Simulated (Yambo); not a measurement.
BSE-type run in Yambo on a free-standing MoTe₂ monolayer (symmetry P-6m2, slab cell 16.6 Å high) under biaxial strain of -3 % in the plane, at zero momentum.

Quantum ESPRESSO step (PBE, PseudoDojo stringent norm-conserving files, scalar-relativistic):
```
&CONTROL
  calculation = 'nscf'
  pseudo_dir = './pseudo'
  outdir = './out'
/
&SYSTEM
  ibrav = 0
  nat = 3
  ntyp = 2
  ecutwfc = 106.6
  ecutrho = 426.4
  occupations = 'fixed'
  force_symmorphic = .true.
  nbnd = 69
  assume_isolated = '2D'
/
&ELECTRONS
  conv_thr = 3.0000000000000004e-09
  diago_full_acc = .true.
  diago_thr_init = 1e-08
/
ATOMIC_SPECIES
Mo 95.9500 Mo.upf
Te 127.6000 Te.upf
CELL_PARAMETERS angstrom
  3.387169583257   0.000000000000   0.000000000000
 -1.693584791628   2.933374906026   0.000000000000
  0.000000000000   0.000000000000  16.599999405832
ATOMIC_POSITIONS crystal
Mo   0.000000000000   0.000000000000   0.000000000000
Te   0.666666666667   0.333333333333   0.111078569700
Te   0.666666666667   0.333333333333  -0.111078569700
K_POINTS automatic
18 18 1 0 0 0
```

Yambo input:
```
rim_cut
rim_w
optics
bse
bss
dipoles
em1s
RandQpts= 1000000
RandGvec= 2 Ry
CUTGeo= "slab z"
RandGvecW= 1000 mRy
FFTGvecs= 30 Ry
Chimod= "HARTREE"
BSKmod= "SEX"
BSEmod= "resonant"
BSSmod= "hs"
BSENGexx= 10 Ry
BSENGBlk= 3 Ry
% KfnQP_E
 0.627 | 1.0 | 1.0 |
%
% BSEQptR
 1 | 1 |
%
% BSEBands
 27 | 36 |
%
% BEnRange
 0.0 | 7.1 | eV
%
% BDmRange
 0.1 | 0.1 | eV
%
BEnSteps= 142
% BLongDir
 1.0 | 0.0 | 0.0 |
%
BSHayTrs= -0.02
BSSNEig= 24
WRbsWF
% BndsRnXs
 10 | 64 |
%
NGsBlkXs= 3 Ry
% LongDrXs
 1.0 | 1.0 | 0.0 |
%
```

From the report:

The dimension is k points × valence × conduction bands = 324 × 5 × 5 = 8100.
```
   [SLEPC] Approach                          : Krylov-Schur
   [SLEPC] Number of requested eigenvalues   :  24
   [SLEPC] Number of eigenvalues        [NEV]:  24
    [K] Dimension                                    :   8100
    [K] Bands                                        :   27   36
    [K] Exchange res                                 : yes
    [K] Correlation res                              : yes
    [K] W interaction is bare                        : no
    [K] RL vectors exchange                          :   627
    [K] RL vectors correlation                       :   97
    [W] Matrix size                                  :   97
    [W] Bands                                        :   10   64
    [W] Coulomb Cutoff                               : slab z
    [W] Hxc Kernel                                   : HARTREE
```
Lowest eigenvalues (eV; in brackets the number of states within 2 meV): 1.62 (1), 1.64 (2), 1.66 (3), 1.69 (2), 1.72 (1), 1.73 (2). They depend on the mesh, which isn't converged, and on the G0W0 scissor.

Spin-orbit coupling is not included.

Geometry strained from the cell relaxed with PBEsol, atoms relaxed again.
